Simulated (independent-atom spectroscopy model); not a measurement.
**X-ray fluorescence of Ho₂Al**

Material: Ho₂Al, density 7.673 g/cm³ (from a DFT-relaxed cell). Calculated with the Sherman equation for a thick sample under monochromatic light: primary fluorescence only, ideal detector. Only a fixed set of main lines is modelled (Kα, Kβ; from Sc Lℓ, Lη, Lα, Lβ1-4,6,15, Lγ1-3; from Gd Mα and Mβ, which are rough), and Siegbahn partners within 80 eV are merged at their weighted mean. Lines under 1 keV or 0.3 % are left out.

Conditions: 22.163 keV photons, incidence 45°, take-off 45° from the surface.

```tsv
energy (keV)	assignment	relative intensity	depth (μm)
1.348	Ho Mα1,2	1.9	0.64
5.943	Ho Lℓ	3.3	3.1
6.716	Ho Lα1,2	100.0	4.1
6.790	Ho Lη	1.7	4.2
7.471	Ho Lβ4	18.8	5.1
7.526	Ho Lβ1	81.3	5.2
7.635	Ho Lβ6	1.3	5.4
7.653	Ho Lβ3	27.2	5.4
7.910	Ho Lβ2,15	23.8	5.8
8.757	Ho Lγ1	8.9	3.2
9.072	Ho Lγ2,3	5.7	2.7
```

The depth is the 1/e sampling depth of each line in this geometry.

No peak is listed for Al: its lines are not excited, lie outside the range or fall under the cut.
